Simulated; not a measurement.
Zr2Si in space group I4/mcm (No. 140; Zr on 8h, Si on 4a) under volume change, DFT-r²SCAN with PAW potentials, shape and atoms relaxed at each volume.

```
V (Å³/atom)  E − E(relaxed) (meV/atom)  P (GPa)
-----------  -------------------------  -------
17.654                             [?]      [?]
18.236                            31.3     9.04
18.818                             7.5     4.20
19.400                             0.0     0.00
19.982                             [?]      [?]
20.564                            26.1    -6.87
21.146                            56.2    -9.64
```

Question: What belongs in the gaps?

Answer: 
- 19.982, E − E(relaxed) (meV/atom): 6.8
- 19.982, P (GPa): -3.67
- 17.654, E − E(relaxed) (meV/atom): 74.0
- 17.654, P (GPa): 14.61

Question: What does a third-order Birch–Murnaghan fit give for V₀, B₀ and B′?

Answer: V₀ = 19.40 Å³/atom, B₀ = 131 GPa, B′ = 3.6.

The workflow started from a Materials Project entry (that database holds measured and hypothetical structures alike); the Crystallography Open Database files this formula in space group No. 140, but the cells were not matched. Its standing as an ambient phase is unchecked. The r²SCAN relaxation kept the symmetry of its start; its stability against distortions is not shown here. The run is not spin-polarised. Scalar-relativistic: spin–orbit coupling is off unless named, which matters more the heavier the elements.

Potentials: the later of the program's two PAW sets.
